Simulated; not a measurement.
# How far is this Zn2CdSe3 from the hull?

The calculation used DFT PBE, scalar-relativistic, plane waves, PAW. All cells share a 420 eV cutoff and Γ-centred k meshes spaced at most about 0.3 Å⁻¹ (2π included). No spin polarisation.

Formation energies are uncorrected and refer to the elements' standard structures at the same level.

These are static total energies at zero pressure. The reference form of Se is held partly by dispersion forces, which this level lacks.

The competitors are the elements and 9 reference phases of this chemical system (from databases or known types, among them CdSe, CdSe2, Zn3Cd, Zn3CdSe4, Zn4CdSe5, ZnCd3Se4, ZnCdSe2, ZnSe), relaxed at the same level; other known phases may be missing.

The candidate was reached from: Zn and Cd ordered on wurtzite sites.

```xyz
12
Lattice="4.1485 0.0000 0.0000 -2.0742 3.5927 0.0000 0.0000 0.0000 20.5700" Properties=species:S:1:pos:R:3 pbc="T T T"
Zn    0.0000    2.3951   20.5224
Zn    0.0000    2.3951    6.9672
Zn    2.0742    1.1976   10.2373
Zn    2.0742    1.1976   17.2522
Cd    0.0000    2.3951   13.7931
Cd    2.0742    1.1976    3.5080
Se    0.0000    2.3951    2.4305
Se    0.0000    2.3951    9.4552
Se    0.0000    2.3951   16.4613
Se    2.0742    1.1976    6.1763
Se    2.0742    1.1976   12.7155
Se    2.0742    1.1976   19.7403
```

Question: Is it stable, and against what?

Answer: Not stable. Its formation energy is -0.660 eV/atom. The lowest competing mixture at this composition is this:

```
phase      space group             source  share of atoms  ΔE_f (eV/atom)
 CdSe  F-43m (No. 216)  Materials Project          0.3333          -0.633
 ZnSe  F-43m (No. 216)  Materials Project          0.6667          -0.713
```

The mixture lies at -0.686 eV/atom, and the candidate lies 26 meV/atom above it. The candidate matches no cell in the subsets of the Crystallography Open Database and the Materials Project at hand. That margin is within the range where metastable phases are often made. Checks: no imaginary mode on a 2×2×1 q mesh.
